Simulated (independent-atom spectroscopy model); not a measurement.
Calculated for a thin film: kinematic factor at the mean atomic weight, Rutherford cross section in the laboratory frame with L'Ecuyer screening, area = atoms × cross section. Energy loss, isotope splitting and nuclear resonances are left out, resolution is ideal, and atoms about as light as the ion give no peak. Conditions: 2.3 MeV ⁴He ions, scattering angle 150°.

**Question.** Every element of the compound shows at least one peak. Which elements are present, and in what ratio?

```
energy (keV)  relative intensity
         885                10.0
        1818                87.2
        1939               100.0
```

In this model the signal per atom, relative to the largest, is 0.0399 for the peak at 885, 0.581 for the peak at 1818, 1.00 for the peak at 1939.

**Answer.** Sr₂Cu₃O₅. Assignments: 885 O, 1818 Cu, 1939 Sr. Intensity over signal per atom gives O 10.0/0.0399 ≈ 250, Cu 87.2/0.581 ≈ 150, Sr 100.0/1.00 ≈ 100, in the ratio 5 : 3 : 2.
